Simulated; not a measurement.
BaTiO3 in space group R3m (No. 160; Ba on 3a, Ti on 3a, O on 9b) at seven volumes, DFT-r²SCAN with PAW potentials, shape and atoms relaxed at each. At the smallest volume the polar displacements have vanished and the cell is cubic within the relaxation's tolerance; the other cells are polar. One row is withheld.

```json
[
 {"V (Å³/atom)": "11.858", "P (GPa)": "15.35"},
 {"V (Å³/atom)": "12.249", "P (GPa)": "8.76"},
 {"V (Å³/atom)": "12.639", "P (GPa)": "3.86"},
 {"V (Å³/atom)": "13.030", "P (GPa)": "0.00"},
 {"V (Å³/atom)": "13.421", "P (GPa)": "?"},
 {"V (Å³/atom)": "13.812", "P (GPa)": "-5.46"},
 {"V (Å³/atom)": "14.203", "P (GPa)": "-7.34"}
]
```

Fit the shown pressures and predict the withheld one.

P = (3/2)B₀(x^(7/2) − x^(5/2))[1 + (3/4)(B′ − 4)(x − 1)] with x = (V₀/V)^(2/3). Least squares on the six rows gives V₀ = 13.021 Å³/atom, B₀ = 116 GPa, B′ = 7.38. These are effective values, since one smooth curve is drawn through both the polar cells and the cubic one. At V = 13.421, x = 0.9800 and P = -3.14 GPa. The run itself gave -3.06 GPa.

This is a known low-temperature phase of the composition, computed here at zero temperature and, but for the row at 0.00 GPa, under pressure or tension. The cell was relaxed with r²SCAN under the symmetry of its start; of distortions, only those at the zone centre were tested. No spin polarisation was allowed. Scalar-relativistic: spin–orbit coupling is off unless named, which matters more the heavier the elements.

Potentials: the earlier of the program's two PAW sets.
